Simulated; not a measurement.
Consider the following.

LuAlN2:
```
LuAlN2
1.0
    3.39801     0.00000     0.00000
   -1.69901     2.94276     0.00000
    0.00000     0.00000     5.34423
Lu N Al
1 2 1
Cartesian
  0.00000   1.96184   5.31398
  0.00000   1.96184   2.21118
  1.69901   0.98092   4.57199
  1.69901   0.98092   2.70637
```

This is the PBEsol-relaxed structure.

### Question
All from PBEsol in a plane-wave PAW code, unless another level is named. Predict the electronic dielectric constant ε∞ (DFPT).

### Answer
6.16 (xx = yy), 5.75 (zz).

### Question
Give the static dielectric constant ε0 (ions relaxed, cell fixed).

### Answer
11.3 (xx = yy), 10.6 (zz).

### Question
Give the largest static χ(2) component.

### Answer
39 pm/V.

Space group P3m1. The start of the workflow was typed in or built on a structure type; neither database checked (COD, Materials Project) lists it. Whether it is the stable phase at ambient conditions was not checked. Symmetry was held in the PBEsol relaxation; its stability against distortions is not shown here. Spin–orbit coupling is left out wherever it is not named.

Potentials: the earlier of the program's two PAW sets. The files were generated under PBE; for other functionals the program regenerates the frozen cores, and for LDA and PBEsol the local potential too.
